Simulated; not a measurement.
TaGe2N4:
```
CELL_PARAMETERS angstrom
      3.07804     0.00000     0.00000
     -1.53902     2.66566     0.00000
      0.00000     0.00000    41.00000
ATOMIC_POSITIONS crystal
  N  0.33333 0.66667 0.40990
  Ge 0.66667 0.33333 0.42442
  N  0.66667 0.33333 0.47030
  Ta 0.00000 0.00000 0.50000
  N  0.66667 0.33333 0.52970
  Ge 0.66667 0.33333 0.57558
  N  0.33333 0.66667 0.59010
```
The run is spin-polarised; directions of the spins, atom by atom: 0 0 0 ↓ 0 0 0.
The layer is periodic in x and y and isolated along z.

Relaxed with PBE. Special points in fractions of this cell's reciprocal vectors: Γ (0.000, 0.000, 0.000); M (0.500, 0.000, 0.000); K (0.333, 0.333, 0.000).

### Question
List the band energies nearest the Fermi level at these points for PBE (plane waves, PAW).

### Answer
In eV from the Fermi level; about four levels below and three above (degenerate sets whole), none deeper than 8.9 eV; points with the same levels are listed once.

```csv
k,below,above
Γ ↑,-2.81 -2.81 -2.18 -2.18 -1.64,0.64 1.81 2.44
M ↑,-2.49 -1.97 -1.67 -0.10,2.54 2.96 4.44
K ↑,-3.82 -2.54 -2.24 -2.02,0.66 2.62 4.52
Γ ↓,-2.81 -2.81 -2.20 -2.20 -1.65,0.57 1.80 2.33
M ↓,-2.51 -1.99 -1.68 -0.27,2.53 2.94 4.36
K ↓,-3.83 -2.56 -2.25 -2.05,0.49 2.45 4.48
```

Space group P-6m2 (MA2Z4 (prismatic core, outer Z over the empty site)-type). The layer was typed in or built on a layer type; whether it exists free-standing was not checked. The PBE relaxation kept the symmetry of its start; its stability against distortions is not shown here. Magnetic state: ferromagnetic, the only order run, not a proven ground state. The cell computed holds one magnetic atom, so no antiferromagnetic order was within reach. No Hubbard U is applied. The moment is small and still changes with the k-mesh (0.28 μB per cell at 18×18, 0.21 μB at the 24×24 used here), so the splitting between ↑ and ↓ levels is rough. Scalar-relativistic: spin–orbit coupling is off unless named, which matters more the heavier the elements.

Potentials: the later of the program's two PAW sets.
